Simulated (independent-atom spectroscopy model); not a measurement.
# Electron backscattering and penetration of Li₃FeN₂

Material: Li₃FeN₂, density 3.169 g/cm³ (from a DFT-relaxed cell). Monte Carlo simulation with 6000 electron tracks, free-atom Dirac elastic cross sections and the Joy-Luo stopping power; no straggling, secondaries or channelling.

Beam tilt 0° from the normal.

| beam (keV) | backscatter coefficient | mean exit energy / beam energy | depth holding 99 % of tracks (nm) | median deposition depth (nm) | radius holding 90 % of exits (nm) |
| --- | --- | --- | --- | --- | --- |
| 3 | 0.18 | 0.64 | 120 | 43 | 66 |
| 5 | 0.17 | 0.63 | 270 | 99 | 160 |
| 30 | 0.16 | 0.61 | 5500 | 2000 | 3400 |

Run: 0.73 s of CPU time on 1 thread of Intel(R) Xeon(R) Processor @ 2.60GHz (shared host), peak memory 0.87 GiB.
